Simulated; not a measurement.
Ca$_{3}$PN:
```
Ca3PN
1.0
    4.71884     0.00000     0.00000
    0.00000     4.71884     0.00000
    0.00000     0.00000     4.71884
Ca P N
3 1 1
Cartesian
  2.35942   0.00000   2.35942
  0.00000   2.35942   2.35942
  2.35942   2.35942   0.00000
  0.00000   0.00000   0.00000
  2.35942   2.35942   2.35942
```

Relaxed with PBE. Special points in fractions of this cell's reciprocal vectors: Γ (0.000, 0.000, 0.000); X (0.000, 0.500, 0.000); M (0.500, 0.500, 0.000); R (0.500, 0.500, 0.500).

### Question
List the band energies nearest the valence-band maximum at these points for DFT-PBE with PAW potentials.

### Answer
In eV from the valence-band maximum; about four levels below and three above (degenerate sets whole), none deeper than 8.9 eV; points with the same levels are listed once.

| k | below | above |
|---|---|---|
| Γ | -1.23 -1.23 -1.23 0.00 0.00 0.00 | 0.82 0.82 1.43 |
| X | -1.19 -1.19 -0.95 -0.95 | 1.93 2.39 2.46 |
| M | -1.48 -1.48 -1.33 -1.23 | 2.84 3.16 3.16 |
| R | -2.68 -2.68 -2.68 -1.72 -1.72 -1.72 | 2.49 2.49 2.49 |

Space group Pm-3m (anti-perovskite). The first step of the workflow began from a Materials Project structure, measured or hypothetical; the Crystallography Open Database files this formula in space group No. 221, but the cells were not matched. Its standing as an ambient phase is unchecked. Symmetry was held in the PBE relaxation; its stability against distortions is not shown here.

Potentials: the later of the program's two PAW sets.
